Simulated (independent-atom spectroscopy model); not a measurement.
## Sr₃Fe₂TeO₉: ion backscattering

Material: Sr₃Fe₂TeO₉, density 5.596 g/cm³ (from a DFT-relaxed cell). Simulated ion backscattering from a thin film (Rutherford cross sections with L'Ecuyer screening, mean atomic weights, no energy loss or resonances); ideal resolution, and atoms about as light as the ion give no peak.

Conditions: 1 MeV ⁴He ions, scattering angle 170°.

| energy (keV) | assignment | relative intensity | kinematic factor | cross section (b/sr) |
| --- | --- | --- | --- | --- |
| 362 | O | 11.9 | 0.3625 | 0.296 |
| 752 | Fe | 31.2 | 0.7520 | 3.49 |
| 834 | Sr | 100.0 | 0.8340 | 7.47 |
| 883 | Te | 62.1 | 0.8829 | 13.9 |

Q: How do the shares of the listed intensity compare with the atomic fractions?

A: Sr: 48.7 % of the intensity, 20.0 % of the atoms; Te: 30.3 % of the intensity, 6.7 % of the atoms; Fe: 15.2 % of the intensity, 13.3 % of the atoms; O: 5.8 % of the intensity, 60.0 % of the atoms. The Rutherford cross section grows roughly as Z².
